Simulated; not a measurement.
Relaxed SnTe (rock salt):

```xyz
2
Lattice="0.0000 3.2044 3.2044 3.2044 0.0000 3.2044 3.2044 3.2044 0.0000" Properties=species:S:1:pos:R:3 pbc="T T T"
Te     0.0000     0.0000     0.0000
Sn     3.2044     3.2044     3.2044
```

Method: PBE (plane waves to 420 eV, PAW, scalar-relativistic). k mesh 7×7×7 (Γ-centred), Fermi-Dirac smearing 0.05 eV. SnTe was relaxed with its symmetry unable to fall. Spin-orbit coupling is left out, though Te is heavy.

One atom of the cell was then moved (with its periodic images), all else fixed, and the forces (eV/Å) came out as:

```csv
atom,Fx,Fy,Fz
Te1,-0.720,0.000,0.000
Sn2,0.720,0.000,0.000
```

With two atoms only their relative shift counts; take Sn2 as fixed.

Problem. Which atom was moved, and by which vector (Å)?

Solution. Te1, by (0.38, 0.00, 0.00), 0.38 Å in all.

(A displaced cell: forces are minus the slopes of the energy, force constants its curvatures, and phonons follow from these.)
